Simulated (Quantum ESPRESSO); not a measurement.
# Mg(AlC)$_{2}$ (P-3m1) under strain

```
CELL_PARAMETERS angstrom
      3.39065     0.00000     0.00000
     -1.69532     2.93639     0.00000
      0.00000     0.00000     5.82372
ATOMIC_POSITIONS crystal
  Mg 0.00000 0.00000 0.00000
  Al 0.66667 0.33333 0.35032
  Al 0.33333 0.66667 0.64968
  C  0.33333 0.66667 0.27002
  C  0.66667 0.33333 0.72998
```
The cell was made here from a computed Materials Project entry: atoms relaxed in the unchanged cell (PBE without dispersion, pw.x of a modified build of Quantum ESPRESSO, symmetry kept). The parent is Mg(AlC)2 in P-3m1; whether this form has been observed was not checked. Stability against distortions was not tested.

The last row's change in full: strained by +2 % along the unique axis and by -1 % across it, atoms relaxed (PBE, pw.x of Quantum ESPRESSO); the other rows go along the same path.

Method: field gradients by PBE PAW (JTH datasets; density from pw.x of Quantum ESPRESSO, gradients reconstructed from it by a script), 20 Ha, k-mesh 8×8×4 through Γ. Values are those of the named site's first atom. Cores are frozen. Against all-electron runs on small test molecules, this scheme's |Vzz| missed by −7 % on Al, +9 % on C. Mg had no test against all-electron runs.

```csv
axial strain (%),Vzz Mg (a.u.),Vzz Al (a.u.),Vzz C (a.u.)
-2,-0.025,0.176,0.053
0,-0.032,0.241,0.100
+2,-0.040,0.308,0.147
```
